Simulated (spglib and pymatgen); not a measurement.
Space group I-42d (No. 122); a = 5.8635 Å, b = 5.8635 Å, c = 11.7748 Å, α = 90.00°, β = 90.00°, γ = 90.00°

```csv
atom,site,symmetry,x,y,z
Zn,4a,-4..,0.0000,0.0000,0.0000
Sn,4b,-4..,0.0000,0.0000,0.5000
As,8d,.2.,0.2267,0.2500,0.1250
```

### Question
List the strongest reflections for Cu Kα radiation (λ = 1.54184 Å).

### Answer
Simulated powder pattern, Cu Kα, λ = 1.54184 Å (kinematic, ideal powder, no thermal factors, no anomalous dispersion; the 30 strongest lines at most, above 1 %, up to 2θ = 90°):

| 2θ (°) | d (Å) | I/Imax (%) | hkl |
|---|---|---|---|
| 16.89 | 5.249 | 2.3 | (101) |
| 26.29 | 3.390 | 100 | (112) |
| 27.34 | 3.262 | 3.0 | (103) |
| 35.06 | 2.560 | 3.9 | (211) |
| 43.57 | 2.077 | 50 | (204) |
| 43.66 | 2.073 | 24 | (220) |
| 47.14 | 1.928 | 1.5 | (301) |
| 51.52 | 1.774 | 15 | (116) |
| 51.69 | 1.769 | 29 | (312) |
| 61.75 | 1.502 | 1.5 | (323) |
| 63.17 | 1.472 | 4.1 | (008) |
| 63.46 | 1.466 | 7.4 | (400) |
| 69.78 | 1.348 | 12 | (316) |
| 69.92 | 1.345 | 5.6 | (332) |
| 70.35 | 1.338 | 1.0 | (325) |
| 79.94 | 1.200 | 7.8 | (228) |
| 80.13 | 1.198 | 15 | (424) |
| 85.78 | 1.133 | 3.4 | (1 1 10) |
| 86.04 | 1.130 | 3.2 | (336) |
| 86.17 | 1.129 | 6.2 | (512) |

The structure is the DFT-relaxed one (GGA, GGA+U or r2SCAN) of Materials Project entry mp-5190. Worked out with spglib and pymatgen to 0.01 Å.
